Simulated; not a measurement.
Na3SbSe4:
Space group I-43m (No. 217); a = b = c = 7.271 Å, α = β = γ = 90.00°

```tsv
atom	site	symmetry	x	y	z
Na	6b	-42.m	0.0000	0.0000	0.5000
Sb	2a	-43m	0.0000	0.0000	0.0000
Se	8c	.3m	0.3025	0.3025	0.3025
```
(The calculation used a cell of 8 atoms; values per cell refer to that cell.)

Relaxed with LDA.

Q: Which orbitals make up the states near the band edges in LDA in a plane-wave PAW code?

A: Top 1 eV of the valence band: Se 4p 95 %. Bottom 1 eV of the conduction band: Se 4p 68 %, Sb 5s 22 %. Projections are on Löwdin-orthogonalised atomic valence shells; empty p or d shells of many metals are not among them.

Q: Tabulate the density of states.

A: States/eV per cell of 8 atoms, in 0.25 eV bins, energy from the valence-band maximum.

```
E (eV)  total  Se 4p  Sb 5p  Na 3s
------  -----  -----  -----  -----
-7.85    0.00   0.00   0.00   0.00
-7.60    0.00   0.00   0.00   0.00
-7.35    0.00   0.00   0.00   0.00
-7.10    0.00   0.00   0.00   0.00
-6.85    0.00   0.00   0.00   0.00
-6.60    0.00   0.00   0.00   0.00
-6.35    0.00   0.00   0.00   0.00
-6.10    0.00   0.00   0.00   0.00
-5.85    0.00   0.00   0.00   0.00
-5.60    0.00   0.00   0.00   0.00
-5.35    0.00   0.00   0.00   0.00
-5.10    0.00   0.00   0.00   0.00
-4.85    0.05   0.03   0.02   0.00
-4.60    5.53   3.42   1.79   0.06
-4.35    3.42   2.11   1.07   0.05
-4.10    4.00   2.47   1.20   0.08
-3.85    3.06   1.89   0.89   0.07
-3.60    2.65   1.66   0.72   0.08
-3.35    4.51   2.87   1.09   0.22
-3.10    2.79   1.97   0.45   0.24
-2.85    2.65   2.12   0.12   0.33
-2.60    3.91   3.28   0.07   0.44
-2.35    4.44   3.79   0.07   0.42
-2.10    4.61   4.14   0.07   0.25
-1.85    6.67   6.17   0.18   0.13
-1.60    8.00   7.46   0.18   0.11
-1.35    5.92   5.55   0.06   0.10
-1.10    4.53   4.26   0.05   0.06
-0.85    7.00   6.62   0.10   0.06
-0.60    8.19   7.82   0.10   0.07
-0.35    4.87   4.69   0.03   0.05
-0.10    1.20   1.18   0.00   0.00
0.15     0.00   0.00   0.00   0.00
0.40     0.00   0.00   0.00   0.00
0.65     0.00   0.00   0.00   0.00
0.90     0.16   0.10   0.00   0.01
1.15     1.76   1.15   0.03   0.06
1.40     4.30   2.92   0.09   0.11
1.65     1.78   1.25   0.02   0.05
1.90     0.00   0.00   0.00   0.00
2.15     0.00   0.00   0.00   0.00
2.40     0.00   0.00   0.00   0.00
2.65     2.98   0.95   1.26   0.34
2.90     4.79   1.60   2.07   0.38
3.15     4.39   1.28   1.75   0.60
3.40     3.99   1.12   1.47   0.66
3.65     2.67   0.73   1.01   0.45
3.90     2.71   0.69   0.91   0.58
4.15     3.25   0.76   0.93   0.89
4.40     2.71   0.51   0.45   1.03
4.65     3.58   0.67   0.55   1.35
4.90     4.13   0.59   0.27   1.94
5.15     5.09   0.78   0.23   2.41
5.40     5.31   0.81   0.24   2.27
5.65     2.76   0.29   0.11   0.76
```

The workflow started from a Materials Project entry (that database holds measured and hypothetical structures alike); the Crystallography Open Database files this formula in space group No. 217, but the cells were not matched. Whether it is the stable phase at ambient conditions was not checked. Symmetry was held in the LDA relaxation; of distortions, only those at the zone centre were tested. Scalar-relativistic: spin–orbit coupling is off unless named, which matters more the heavier the elements.

Potentials: the later of the program's two PAW sets.
